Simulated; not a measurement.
One crystal and one scan (frozen-phonon scan) at two levels, PBE (plane waves to 420 eV, PAW, scalar-relativistic) and PBEsol (plane waves to 420 eV, PAW, scalar-relativistic), each from its own relaxed cell, both on a Γ-centred 5×5×5 k mesh. The cell shown is that of PBE.

Relaxed hypothetical Zn2BiN3 (space group Cmc2_1):

```
Zn2BiN3
1.0
    5.15667    -2.95428     0.00000
    5.15667     2.95428     0.00000
    0.00000     0.00000     5.58775
Zn Bi N
4 2 6
Direct
  0.66077   0.99161   0.70458
  0.33923   0.00839   0.20458
  0.00839   0.33923   0.70458
  0.99161   0.66077   0.20458
  0.68629   0.31371   0.19525
  0.31371   0.68629   0.69525
  0.66947   0.98412   0.07230
  0.33053   0.01588   0.57230
  0.01588   0.33053   0.07230
  0.98412   0.66947   0.57230
  0.67463   0.32537   0.59071
  0.32537   0.67463   0.09071
```

A phonon eigenvector at Γ is frozen into this cell: atom i moves by Q times the vector below, so Q is the largest atomic displacement, in Å. The vector shown is that of PBE; the PBEsol scan follows its own, slightly different eigenvector of the matching mode. The cell is held.

```json
[
 {"atom": "Zn1", "x": "-0.304", "y": "0.069", "z": "0.950"},
 {"atom": "Zn2", "x": "-0.304", "y": "0.069", "z": "-0.950"},
 {"atom": "Zn3", "x": "-0.304", "y": "-0.069", "z": "-0.950"},
 {"atom": "Zn4", "x": "-0.304", "y": "-0.069", "z": "0.950"},
 {"atom": "Bi5", "x": "0.193", "y": "0.000", "z": "0.000"},
 {"atom": "Bi6", "x": "0.193", "y": "0.000", "z": "0.000"},
 {"atom": "N7", "x": "0.071", "y": "-0.141", "z": "0.444"},
 {"atom": "N8", "x": "0.071", "y": "-0.141", "z": "-0.444"},
 {"atom": "N9", "x": "0.071", "y": "0.141", "z": "-0.444"},
 {"atom": "N10", "x": "0.071", "y": "0.141", "z": "0.444"},
 {"atom": "N11", "x": "-0.191", "y": "0.000", "z": "0.000"},
 {"atom": "N12", "x": "-0.191", "y": "0.000", "z": "0.000"}
]
```

Spin-orbit coupling is left out, though Bi is heavy. Zn2BiN3 was placed on the given prototype; in this space group it isn't among the measured cells at hand, so it is a hypothetical phase, unless it forms under other conditions. Zn2BiN3 was relaxed with its symmetry unable to fall. With partly filled bands, energies and forces of such displacements shift with the k mesh and the smearing. Percentages come from the unrounded values. Both scans cover Q from -0.100 to 0.100 Å.

| quantity | PBE | PBEsol | PBE − PBEsol |
|---|---|---|---|
| Lattice constant a (Å) | 10.31 | 10.17 | +0.14 (+1.4 %) |
| Lattice constant b (Å) | 5.909 | 5.820 | +0.089 (+1.5 %) |
| Lattice constant c (Å) | 5.588 | 5.510 | +0.078 (+1.4 %) |
| Relaxed volume (Å³/atom) | 14.19 | 13.59 | +0.60 (+4.4 %) |
| Energy at Q = 0.100 Å (meV/cell) | 106 | 114 | -8 (-8 %) |
| Harmonic wavenumber from the curvature (finite differences) (cm⁻¹ (negative: imaginary)) | 140 | 145 | -5 (-3 %) |

PBE gives the higher value for: lattice constant a; lattice constant b; lattice constant c; relaxed volume. PBE gives the lower value for: energy at Q = 0.100 Å; harmonic wavenumber from the curvature. At both levels the bands of undisplaced Zn2BiN3 are separated by only about 0.03 eV, less than the smearing width of 0.05 eV. Both give the same space group of the distorted cell: Cc (No. 9), lowered from Cmc2_1.

ΔE (meV/cell), each from the undisplaced structure of its own level:

```csv
Q (Å),PBE,PBEsol
-0.100,106,114
-0.083,73,79
-0.067,47,51
-0.050,26,29
-0.033,12,13
-0.017,3,3
0.000,0,0
0.017,3,3
0.033,12,13
0.050,26,29
0.067,47,51
0.083,73,79
0.100,106,114
```

(A displaced cell: forces are minus the slopes of the energy, force constants its curvatures, and phonons follow from these.)
